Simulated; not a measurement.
A geometry of SnSe away from equilibrium: the start of the relaxation of a generated cell, SnSe built in the tenorite structure type. Method: PBEsol (plane waves to 420 eV, PAW, scalar-relativistic). Γ-centred k-mesh 6×6×3 on the run's cell (coarser than for final values), Fermi–Dirac smearing 0.05 eV.

```xyz
4
Lattice="3.5955 -2.6275 0.0000 3.5955 2.6275 0.0000 -1.3050 0.0000 7.7653" Properties=species:S:1:pos:R:3 pbc="T T T"
Sn     1.7978     1.3138     0.0000
Sn     1.1452    -1.3138     3.8827
Se     3.2693    -0.4288     1.9413
Se     2.6167     0.4288     5.8240
```

Task: Which atoms carry the largest force, and which way does it point?

Result: 0.11 eV/Å, on Se3, Se4 (atoms numbered as listed); on Se4 its components are (0.00, 0.11, 0.00).

Task: What is the pressure?

Result: -4.7 GPa, compression positive.

Task: How much energy per atom can still be gained by relaxing?

Result: 0.46 to 0.47 eV/atom (the two k-meshes of the run give this range); the path ends in Fm-3m (No. 225) (rock salt type).

No spin polarisation in the result.

The run could not lose the symmetry of its start.

The first start was generated by placing the elements on the sites of a structure type. A measured structure of SnSe has the same space group, Fm-3m (No. 225); the sites were not compared with it. Another known form has space group No. 62.
